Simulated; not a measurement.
All numbers below come from DFT PBE, scalar-relativistic, plane waves, PAW. All cells share a 420 eV cutoff and Γ-centred k meshes spaced about 0.3 Å⁻¹ or finer (0.25 for metals, 2π included). No spin polarisation in the final relaxations.

These are static total energies at zero pressure. All come from trial cells, and lower structures may exist.

Question: These unrelaxed guesses for LaSb are each relaxed within their symmetry. Order them by the energy at which they end, lowest first.
A.

```xyz
2
Lattice="-1.6640 3.1268 3.2308 1.6640 -3.1268 3.2308 1.6640 3.1268 -3.2308" Properties=species:S:1:pos:R:3 pbc="T T T"
La    0.0000    0.0000    0.0000
Sb    0.0000    0.0000    3.2308
```

B.

```xyz
4
Lattice="2.3639 -5.9287 0.0000 2.3639 5.9287 0.0000 0.0000 0.0000 4.3812" Properties=species:S:1:pos:R:3 pbc="T T T"
La    2.3639    4.2894    1.0953
La    2.3639   -4.2894    3.2859
Sb    2.3639    1.0139    1.0953
Sb    2.3639   -1.0139    3.2859
```

C.

```xyz
8
Lattice="4.2580 0.0000 0.0000 -2.1290 3.6876 0.0000 0.0000 0.0000 14.2419" Properties=species:S:1:pos:R:3 pbc="T T T"
La    0.0000    2.4584    1.7802
La    2.1290    1.2292    8.9012
La    0.0000    2.4584    5.3407
La    2.1290    1.2292   12.4617
Sb    0.0000    0.0000    0.0000
Sb    0.0000    0.0000    7.1210
Sb    2.1290    1.2292    3.5605
Sb    0.0000    2.4584   10.6814
```

D.

```xyz
4
Lattice="4.8007 0.0000 0.0000 -2.4003 4.1575 0.0000 0.0000 0.0000 6.4534" Properties=species:S:1:pos:R:3 pbc="T T T"
La    0.0000    0.0000    3.2267
La    0.0000    2.7717    0.0000
Sb    2.4003    1.3858    4.8639
Sb    2.4003    1.3858    1.5895
```

Answer: A (ends in Fm-3m, rock salt type, 0 meV/atom), C (ends in P6_3/mmc, 78 meV/atom), D (ends in P6_3/mmc, anti-nickel arsenide type, 99 meV/atom), B (ends in Cmcm, 122 meV/atom).

Spin–orbit coupling, which can matter for Sb, is left out. Cells relaxed within their symmetry can be saddle points. The Fm-3m cell has the structure into which a cell as deposited in COD relaxes. Some types were kept out of the candidates beforehand, so the set may lack a known form.

Cost: 10 of the runs behind this (PBE cell relaxation; inputs of 2 to 8 atoms) needed 12 s to 2.4 min of wall time each (median 27 s), on one thread of Intel Xeon 6975P-C (Granite Rapids). Launch command: `dft run input.yaml --threads 1 --pin off --max-ram 2560MiB --backend cpu --events-out ev --progress --plain --runs-dir out`. The hosts were shared, so the times are rough. The program was a development build.
